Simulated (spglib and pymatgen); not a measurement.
```
CELL_PARAMETERS angstrom
      3.03439     0.00000     0.00000
     -1.51720     2.62786     0.00000
      0.00000     0.00000    10.21621
ATOMIC_POSITIONS crystal
  Li 0.00000 0.00000 0.00000
  Li 0.00000 0.00000 0.50000
  Li 0.33333 0.66667 0.25000
  Li 0.66667 0.33333 0.75000
```

Task: Compute the reciprocal basis b1, b2, b3 (a_i·b_j = 2π δ_ij).

Result: rows in 1/Å:
```
2.0707  1.1955  0.0000
0.0000  2.3910  0.0000
0.0000  0.0000  0.6150
```

Zone volume 3.045 Å⁻³.

Task: Reduce the Γ-centred 18×18×6 Monkhorst–Pack mesh by symmetry and time reversal: how many points are left?

Result: 148 of 1944.

Coordinates from mp-976411 of the Materials Project (computed, not measured). By spglib and pymatgen, symprec 0.01 Å.
